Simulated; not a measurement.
## Contact densities of TeAs against volume

```yaml
crystal:
  lattice:
    - [0.00000, 2.96767, 2.96767]
    - [2.96767, 0.00000, 2.96767]
    - [2.96767, 2.96767, 0.00000]
  atoms:
    - { symbol: Te, position: [0.50000, 0.50000, 0.50000] }
    - { symbol: As, position: [0.00000, 0.00000, 0.00000] }
```

Atoms are numbered in the order listed.

The cell is the one relaxed in the Materials Project (mp-10051), not relaxed further here; entries there can be hypothetical.

Spin–orbit coupling is left out, though it moves levels of the heavy atoms by tenths of an eV or more.

Level of theory: DFT, r2SCAN, all-electron PAW with datasets made for the crystal, scalar-relativistic.

Sampling and basis: a Γ-centred 11×11×11 k mesh, Fermi–Dirac smearing of 0.05 eV, cutoff 300 eV (chosen by the program for this cell), no spin polarisation.

The contact density is the mean electron density over the nuclear volume; its changes set Mössbauer isomer shifts. Changes below are taken from the unscaled cell, where it is 1.46612e+06 e/Å³ at Te1, 235243 e/Å³ at As2.

```json
{"V/V(cell)": "0.9405", "P (GPa)": "3.2", "Δρ(0) Te1 (e/Å³)": "-1.55", "Δρ(0) As2 (e/Å³)": "-1.51"}
{"V/V(cell)": "1.0000", "P (GPa)": "-1.1", "Δρ(0) Te1 (e/Å³)": "0.00", "Δρ(0) As2 (e/Å³)": "0.00"}
{"V/V(cell)": "1.0600", "P (GPa)": "-4.2", "Δρ(0) Te1 (e/Å³)": "?", "Δρ(0) As2 (e/Å³)": "?"}
```

Q: What belongs in the row "1.0600", column "Δρ(0) As2 (e/Å³)"?

A: 1.21.

Q: Fill in "Δρ(0) Te1 (e/Å³)" for the row "1.0600".

A: 1.03.

The datasets are made afresh for each cell, so very small changes are uncertain. Scalar relativity leaves out the p1/2 density at heavy nuclei.

Timing: 3 timed runs behind this (inputs of 2 atoms) took 27 to 39 s of wall time each, on one thread (processor not recorded). Launch command: `dft run input.yaml --threads 1 --pin off --max-ram 2048MiB --backend cpu --events-out ev --progress --plain --runs-dir out`. The program was a development build.
